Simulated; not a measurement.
Phonons of a relaxed structure of SnS by density-functional perturbation theory (low response-accuracy setting, no LO–TO term) at Γ and zone-boundary points with q components 0 or ½ of the primitive reciprocal vectors. Method: PBEsol (plane waves to 420 eV, PAW, scalar-relativistic). Γ-centred k-mesh 10×10×10, Fermi–Dirac smearing 0.05 eV. The values are rounded to 5 cm⁻¹; in metals and narrow-gap cells they move by 10 % and more with mesh and smearing.

```xyz
2
Lattice="0.0000 2.8718 2.8718 2.8718 0.0000 2.8718 2.8718 2.8718 0.0000" Properties=species:S:1:pos:R:3 pbc="T T T"
S      0.0000     0.0000     0.0000
Sn     2.8718     2.8718     2.8718
```

Space group Fm-3m (No. 225), rock salt type.

```json
[
 {"q": "Γ", "wavenumbers (cm⁻¹; i marks imaginary)": "0 (×3), 45 (×3)"},
 {"q": "L (½, 0, 0)", "wavenumbers (cm⁻¹; i marks imaginary)": "70 (×2), 145, 200 (×2), 220"},
 {"q": "X (½, ½, 0)", "wavenumbers (cm⁻¹; i marks imaginary)": "25, 50 (×2), 75 (×2), 105"}
]
```

Question: What do these wavenumbers say about the structure?

Answer: No instability shows at these points (nothing beyond 15i cm⁻¹, the threshold used here). Other wavevectors were not sampled, so this does not prove stability.

No spin polarisation in the result.

The first start was generated by placing the elements on the sites of a structure type. A measured structure of SnS has the same space group, Fm-3m (No. 225); the sites were not compared with it. Another known form has space group No. 62.
